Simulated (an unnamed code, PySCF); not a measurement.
What different calculations give for Cl2Ge (SMILES [Cl][Ge][Cl])

**Molecular properties.** Dipole moment: 2.03 D (B3LYP/def2-TZVPD, PySCF) [1]. Dipole moment: 1.84 D (PBE/def2-TZVPD, PySCF) [1]. Dipole moment: 2.08 D (ωB97X/def2-TZVPD, PySCF) [1]. Highest occupied level: -7.98 eV (B3LYP/def2-TZVPD, PySCF) [1]. Highest occupied level: -7.07 eV (PBE/def2-TZVPD, PySCF) [1]. Highest occupied level: -10.36 eV (ωB97X/def2-TZVPD, PySCF) [1]. Mean static polarisability: 61.9 bohr³ (B3LYP/def2-TZVPD, PySCF) [1]. Mean static polarisability: 63.4 bohr³ (PBE/def2-TZVPD, PySCF) [1]. Mean static polarisability: 60.7 bohr³ (ωB97X/def2-TZVPD, PySCF) [1]. Orbital gap: 4.65 eV (B3LYP/def2-TZVPD, PySCF) [1]. Orbital gap: 3.21 eV (PBE/def2-TZVPD, PySCF) [1]. Orbital gap: 9.20 eV (ωB97X/def2-TZVPD, PySCF) [1]. Atomisation energy: 192.6 kcal/mol (CCSD(T)/CBS(def2-TZVPP,def2-QZVPP) + [CCSDT(Q) - CCSD(T)]/def2-TZVPP, the unnamed code) [2]. Atomisation energy De: 192.4 kcal/mol (CCSD(T)/CBS(def2-TZVPP,def2-QZVPP), the unnamed code) [3]. Vertical electron affinity (to the doublet; negative means unbound): 1.27 eV (RI-MP2/CBS(def2-TZVPPD,def2-QZVPPD)+[CCSD(T)-MP2]/def2-TZVPPD, the unnamed code) [3]. Vertical ionisation energy (to the doublet): 10.45 eV (RI-MP2/CBS(def2-TZVPPD,def2-QZVPPD)+[CCSD(T)-MP2]/def2-TZVPPD, the unnamed code) [3].

[1] gas phase, geometry PBE0-D3(BJ)/def2-TZVP. [2] electronic, to ground-state atoms. No spin-orbit coupling. [3] geometry B3LYP-D3(BJ)/def2-TZVP (unnamed code). Frozen core, no spin-orbit coupling.

Read each number with its level of theory.
